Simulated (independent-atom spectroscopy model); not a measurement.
Angle-resolved photoemission from 4.8 nm BaTiO₃ on SiO₂

Calculated: angle-resolved photoelectron peak ratio of a uniform film on a substrate, with effective attenuation lengths from TPP-2M inelastic mean free paths (nominal band gaps) corrected for elastic scattering by the single-scattering albedo, Dirac-Hartree-Slater cross sections, magic-angle geometry in the dipole approximation. Angles are from the surface normal. Film BaTiO₃ (5.81 g/cm³) on SiO₂ (2.2 g/cm³), photon energy 1486.7 eV, peaks Ba 3d5/2 (film) and Si 2s (substrate).

Attenuation lengths: 1.20 nm for the film peak in the film, 2.04 nm for the substrate peak in the film and 3.46 nm in the substrate.

The ratio is R = R∞·[1 − exp(−d/(L_f cos θ))]/exp(−d/(L_s cos θ)), with L_f and L_s the first two lengths and R∞ = 6.251 the ratio of the bulk signals, which holds the third.

| emission angle (°) | film/substrate ratio |
| --- | --- |
| 0 | 64.7 |
| 10 | 67.2 |
| 20 | 75.6 |
| 30 | 93.9 |
| 40 | 135 |
| 45 | 174 |
| 50 | 243 |
